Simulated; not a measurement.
MoRu:
```
CELL_PARAMETERS angstrom
      0.00000     2.52159     2.52159
      2.52159     0.00000     2.52159
      2.52159     2.52159     0.00000
ATOMIC_POSITIONS crystal
  Ru 0.00000 0.00000 0.00000
  Mo 0.50000 0.50000 0.50000
```

Relaxed with PBEsol. Special points in fractions of this cell's reciprocal vectors: Γ (0.000, 0.000, 0.000); X (0.500, 0.000, 0.500); U (0.625, 0.250, 0.625); K (0.375, 0.375, 0.750); L (0.500, 0.500, 0.500); W (0.500, 0.250, 0.750).

**Question.** List the band energies nearest the Fermi level at these points for plane-wave PAW PBEsol.

**Answer.** In eV from the Fermi level; about four levels below and three above (degenerate sets whole), none deeper than 8.9 eV; points with the same levels are listed once.

```
k                          below           above
-  -----------------------------  --------------
Γ  -5.21 -5.21 -4.70 -4.70 -4.70  2.69 2.69 2.69
X        -3.27 -0.93 -0.93 -0.29  0.77 0.77 2.93
U        -3.49 -3.17 -2.99 -1.50  0.32 0.81 1.50
L        -1.64 -1.64 -1.25 -1.25  0.22 0.22 1.27
W        -3.81 -1.39 -0.88 -0.68  0.70 1.35 1.35
```

Space group Fm-3m (rock salt). The start of the workflow was typed in or built on a structure type; neither database checked (COD, Materials Project) lists it. Whether it is the stable phase at ambient conditions was not checked. The cell was relaxed with PBEsol under the symmetry of its start. At this level the phase is mechanically unstable. The run is not spin-polarised. Its formation energy is positive at this level, so the cell may be metastable or incomplete. Spin–orbit coupling is left out wherever it is not named.

Potentials: the earlier of the program's two PAW sets. The files were generated under PBE; for other functionals the program regenerates the frozen cores, and for LDA and PBEsol the local potential too.
